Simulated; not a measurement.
CsNaTiO3 in space group Cmcm (No. 63; Pearson symbol oS24) under volume change, plane-wave PAW LDA, shape and atoms relaxed at each volume.

```
V (Å³/atom)  E − E(relaxed) (meV/atom)  P (GPa)  gap on the k-mesh (eV)
-----------  -------------------------  -------  ----------------------
13.481                            31.3     8.36                    3.35
13.925                            12.9     5.02                    3.38
14.370                             3.0     2.26                    3.39
14.814                             0.0     0.00                    3.41
15.259                             2.6    -1.82                    3.42
15.703                             9.4    -3.05                    3.42
16.148                            18.7    -3.54                    3.42
```

Q: What does a third-order Birch–Murnaghan fit to the pressures give for V₀, B₀ and B′?

A: V₀ = 14.81 Å³/atom, B₀ = 62.2 GPa, B′ = 8.1. The fit follows the curve only roughly, as the crystal softens strongly on expansion: the pressures next to V₀ change more steeply than this B₀ implies, so the bulk modulus at V₀ itself is higher.

The first step of the workflow began from a Materials Project structure, measured or hypothetical; the Crystallography Open Database copy checked does not list it. Its standing as an ambient phase is unchecked. The cell was relaxed with LDA under the symmetry of its start; of distortions, only those at the zone centre were tested. No spin polarisation was allowed. Spin–orbit coupling is left out wherever it is not named.

Potentials: the later of the program's two PAW sets.
